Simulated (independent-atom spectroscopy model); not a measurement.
**Ta₇Co₆: microprobe k-ratios**

Material: Ta₇Co₆, density 14.519 g/cm³ (from a DFT-relaxed cell). k-ratios are calculated against notional pure-element standards by Monte Carlo with 8000 tracks; absorption is included, secondary fluorescence is not, and H to Be give no line.

Beam 25 keV at normal incidence, take-off angle 52.5°.

```
 line  mass share (%)  k-ratio  k / mass fraction  escaping fraction  mean depth (nm)
Ta Lα            78.2    0.736               0.94               0.93              230
Co Kα            21.8    0.236               1.08               0.92              240
```

Run: 0.85 s of CPU time on 1 thread of Intel(R) Xeon(R) Processor @ 2.60GHz (shared host), peak memory 0.87 GiB. The time includes the standards where they had not yet been cached.
